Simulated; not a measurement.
Given:

Starting cell, hypothetical Au (diamond):

```yaml
crystal:
  lattice:
    - [0.00000, 6.02503, 6.02503]
    - [3.01252, 0.00000, 3.01252]
    - [3.01252, 3.01252, 0.00000]
  atoms:
    - { symbol: Au, position: [0.37500, 0.75000, 0.75000] }
    - { symbol: Au, position: [0.87500, 0.75000, 0.75000] }
    - { symbol: Au, position: [0.25000, 0.50000, 0.50000] }
    - { symbol: Au, position: [0.75000, 0.50000, 0.50000] }
```

The atoms are displaced by Q × the pattern below (from a DFPT mode at L = (0.5, 0.0, 0.0), largest move 1; Q in Å), at fixed cell. It is one choice among 2 degenerate patterns. (q is in reciprocal vectors of the primitive cell; the cell shown is doubled to hold the pattern.)

```
atom       x       y       z
----  ------  ------  ------
Au1   -0.285   0.520  -0.805
Au2    0.285  -0.520   0.805
Au3   -0.285   0.520  -0.805
Au4    0.285  -0.520   0.805
```

All values below come from PBEsol (plane waves to 420 eV, PAW, scalar-relativistic). k mesh 13×13×13 (Γ-centred), Fermi-Dirac smearing 0.05 eV. The energy includes the smearing's −TS. With partly filled bands, energies and forces of such displacements shift with the k mesh and the smearing. Au was placed on the diamond prototype; in this space group it isn't among the measured cells at hand, so it is a hypothetical phase, unless it forms under other conditions; the measured ambient cells at hand have space group No. 225. Au was relaxed with its symmetry unable to fall. Spin-orbit coupling is left out, though Au is heavy. ΔE is measured from the undisplaced structure.

The scan covers Q from -0.660 to 0.660 Å in 13 points.

Task: Which space group does the distorted structure have?

Result: P-1 (No. 2), lowered from Fd-3m.

Task: Is this a single well or a double well?

Result: A double well: the undisplaced structure is a maximum between two minima.

Task: By a smooth curve through the points, how far does the most displaced atom move to reach the deepest minimum?

Result: 0.45 Å from zero.

Task: What is the energy change at Q = 0.660 Å?

Result: -43 meV/cell.

Task: By a smooth curve, how deep is the well, measured from the undisplaced structure?

Result: 97 meV/cell, cell held fixed.

(For displaced atoms, the force is minus the slope of the energy, and its curvature is a force constant, which sets phonon frequencies.)
